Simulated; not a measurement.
The relaxed structure here is a generated cell of Rh: the first start was made by placing the elements on the sites of a structure type, and the end was not matched to a known phase here, so it may be hypothetical. Known forms of Rh include space group No. 225.

A relaxed structure of Rh. Space group P6₃/mmc (No. 194), hcp (Mg type). Level of theory: PBEsol (plane waves to 420 eV, PAW, scalar-relativistic).

```xyz
2
Lattice="2.6875 0.0000 0.0000 -1.3438 2.3275 0.0000 0.0000 0.0000 4.3343" Properties=species:S:1:pos:R:3 pbc="T T T"
Rh     0.0000     1.5516     1.0836
Rh     1.3438     0.7758     3.2507
```

- Volume per atom = 13.56 Å³
- Band gap = zero (metallic)
- Density of states at the Fermi level = about 1.6 states/eV/atom (0.05 eV Fermi–Dirac broadening, 20×20×11 k-mesh)
- Shortest distances = Rh–Rh 2.67 Å
- k-mesh = 20×20×11

No spin polarisation in the result.

The run could not lose the symmetry of its start: the end is stationary, and may be a saddle point rather than a minimum.

All atoms sit on sites fixed by symmetry, so only the cell could relax.
